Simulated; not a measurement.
GdRh:
```xyz
2
Lattice="3.4476 0.0000 0.0000 0.0000 3.4476 0.0000 0.0000 0.0000 3.4476" Properties=species:S:1:pos:R:3 pbc="T T T"
Gd     0.0000     0.0000     0.0000
Rh     1.7238     1.7238     1.7238
```
Starting moments (μB, in the order of the atoms Gd Rh): 7.3 -0.4.

A property workflow with r²SCAN (plane waves, PAW), all on one shared machine, so costs are rough. They are CPU times relative to one bare SCF run on the 12×12×12 mesh. The cell above is the relaxed one; the first relaxation starts from a = 3.435 Å. The Bader step starts from the saved density of an earlier run.

```csv
step,"k-mesh, cutoff",relative cost
first relaxation (coarse mesh),"10×10×10, 500 eV",[?]
final relaxation,"12×12×12, 500 eV",4
"SCF, bands and DOS","12×12×12, 500 eV",3
Bader charges,"12×12×12, 500 eV",[?]
six volumes for the equation of state,"12×12×12, 500 eV",6
```

### Question
Estimate the withheld costs.

### Answer

- first relaxation (coarse mesh), relative cost: 4
- Bader charges, relative cost: 0.7

Space group Pm-3m (CsCl type). The workflow started from an entry of the Crystallography Open Database (COD). Whether it is the stable phase at ambient conditions was not checked. The r²SCAN relaxation kept the symmetry of its start; its stability against distortions is not shown here. The first relaxation started from 7 μB on Gd and 0 on Rh, the later steps from about the moments given; the last run of the workflow is ferromagnetic, the only order run, not a proven ground state. The 4f shell is in the valence, and the state reached may lie above the lowest one. No Hubbard U is applied. Spin–orbit coupling is left out wherever it is not named.

Potentials: the later of the program's two PAW sets.
